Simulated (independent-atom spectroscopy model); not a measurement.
## RbTbS₂: calculated X-ray and electron spectroscopy data

Density 4.661 g/cm³ (from a cell in the Crystallography Open Database); formula mass 309 g/mol; mass fractions Rb 27.7 %, Tb 51.5 %, S 20.8 %.

**X-ray optical constants.** With n = 1 − δ + iβ, δ and β are computed by summing Henke factors over the formula unit; they are rough near edges. The attenuation length counts photoabsorption alone, and no critical angle is given where β exceeds 0.3 δ.

```csv
hν (eV),δ,β,attenuation length (μm),critical angle (°)
91.84,2.129e-02,8.745e-03,0.123,–
183.3,6.241e-03,1.010e-02,0.0533,–
510,2.156e-03,9.556e-04,0.202,–
929.7,6.899e-04,1.571e-04,0.675,2.13
1220,3.025e-04,6.601e-05,1.23,1.41
3400,7.021e-05,1.333e-05,2.18,0.679
12300,5.486e-06,3.622e-07,22.1,0.190
17479.3,2.735e-06,1.515e-07,37.3,0.134
```

The total electron density is 1.22 per Å³.

**Electron-excited X-ray lines.** Calculated thin-foil intensities (RBEB ionisation, xraylib yields and rates) for an ideal detector. Only a fixed set of main lines is modelled (Kα, Kβ; from Sc Lℓ, Lη, Lα, Lβ1-4,6,15, Lγ1-3; from Gd Mα and Mβ, which are rough), and Siegbahn partners within 80 eV are merged at their weighted mean. Lines under 0.5 % are left out.

Conditions: 80 keV beam, spectrum up to 20 keV.

Peaks as energy (keV) (assignment, relative intensity): 1.239 (Tb Mα1,2, 33.8), 1.272 (Tb Mβ, 13.1), 1.482 (Rb Lℓ, 2.3), 1.542 (Rb Lη, 0.87), 1.694 (Rb Lα1,2, 57.3), 1.752 (Rb Lβ1, 24.5), 1.823 (Rb Lβ3,4, 3.4), 2.307 (S Kα1,2, 100.0), 2.464 (S Kβ1,3, 6.2), 5.546 (Tb Lℓ, 1.9), 6.269 (Tb Lα1,2, 44.9), 6.284 (Tb Lη, 0.53), 6.940 (Tb Lβ4, 3.8), 6.977 (Tb Lβ1, 19.6), 7.097 (Tb Lβ3, 5.3), 7.367 (Tb Lβ2,15, 7.6), 8.105 (Tb Lγ1, 3.4), 8.413 (Tb Lγ2,3, 2.2), 13.375 (Rb Kα1,2, 26.3), 14.958 (Rb Kβ1,3, 4.1).

**Photoelectron survey.** Simulated without chemical shifts from Dirac-Slater cross sections, dipole angular factors and TPP-2M paths; analyser transmission is flat. The TPP-2M gap parameter is set to 0, which shortens the paths if the solid is an insulator. At this photon energy non-dipole terms are ignored and TPP-2M is extrapolated. Listed are full shells bound by more than 14 eV, with kinetic energy above 150 eV and area above 1 % of the strongest (a doublet is listed only if both partners pass the cuts on binding and kinetic energy, and then whole if its stronger partner passes 1 %); Auger lines and the 2s levels of N, O and F are left out, and shallow levels are bands in real solids.

Conditions: photon energy 9251.7 eV, 54.7° between source and analyser.

Peaks as binding energy (eV) (assignment, relative intensity): 22.6 (Tb 5p3/2, 1.7), 28.7 (Tb 5p1/2, 1.1), 45.6 (Tb 5s, 1.5), 150.5 (Tb 4d, 9.3), 230.9 (S 2s, 4.5), 239.1 (Rb 3p3/2, 4.8), 248.7 (Rb 3p1/2, 2.7), 284.1 (Tb 4p3/2, 13.1), 322.4 (Tb 4p1/2, 7.8), 326.7 (Rb 3s, 6.6), 396.0 (Tb 4s, 8.5), 1241.1 (Tb 3d5/2, 24.8), 1276.9 (Tb 3d3/2, 18.5), 1611.0 (Tb 3p3/2, 53.3), 1768.0 (Tb 3p1/2, 30.9), 1804.0 (Rb 2p3/2, 28.1), 1864.0 (Rb 2p1/2, 15.7), 1968.0 (Tb 3s, 29.3), 2065.0 (Rb 2s, 33.3), 2472.0 (S 1s, 52.8), 7514.0 (Tb 2p3/2, 100.0), 8252.0 (Tb 2p1/2, 38.8), 8708.0 (Tb 2s, 15.0).
